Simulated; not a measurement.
Starting cell, TiPbO3 (tetragonal-perovskite type, space group P4mm):

```
CELL_PARAMETERS angstrom
      3.84192     0.00000     0.00000
      0.00000     3.84192     0.00000
      0.00000     0.00000     4.48707
ATOMIC_POSITIONS crystal
  Ti 0.50000 0.50000 0.47506
  Pb 0.00000 0.00000 0.02361
  O  0.50000 0.50000 0.86311
  O  0.50000 0.00000 0.37211
  O  0.00000 0.50000 0.37211
```

Two-dimensional scan of atom 3 (O, nearest neighbour Ti at 1.741 Å; its periodic images, 3.8 Å or more away, move with it): u runs along (1.000, 0.000, 0.000), v along (0.000, 0.000, 1.000) (Cartesian). Cell and other atoms are fixed.

Method: r2SCAN (plane waves to 500 eV, PAW, scalar-relativistic). k mesh 7×7×6 (Γ-centred), Fermi-Dirac smearing 0.05 eV. Energies are smeared free energies. Stress and pressure are positive under compression. Points where atoms come too close for the PAW data are left out (x in tables, blank in figures). Spin-orbit coupling is left out, though Pb is heavy. TiPbO3 is run without spin polarisation. TiPbO3 was relaxed with its symmetry unable to fall. ΔE is measured from the undisplaced structure. Axes are in Å.

ΔE (eV/cell), with u across and v down:

```
v \ u   -0.570  -0.285  0.000  0.285  0.570
------  ------  ------  -----  -----  -----
-0.570       x       x      x      x      x
-0.285       x       x      x      x      x
0.000    0.661   0.150  0.000  0.150  0.661
0.285    1.365   0.797  0.617  0.797  1.365
0.570    2.336   1.727  1.542  1.727  2.336
```

P (GPa), with u across and v down:

```tsv
v \ u	-0.570	-0.285	0.000	0.285	0.570
-0.570	x	x	x	x	x
-0.285	x	x	x	x	x
0.000	-0.3	-0.2	0.0	-0.2	-0.3
0.285	-4.3	-6.5	-7.2	-6.5	-4.3
0.570	-2.8	-6.2	-7.3	-6.2	-2.8
```

Read from the data:

| Quantity | Result |
|---|---|
| Lowest place on the grid | u = 0.000 Å, v = 0.000 Å (0 meV/cell) |

(A displaced cell: forces are minus the slopes of the energy, force constants its curvatures, and phonons follow from these.)
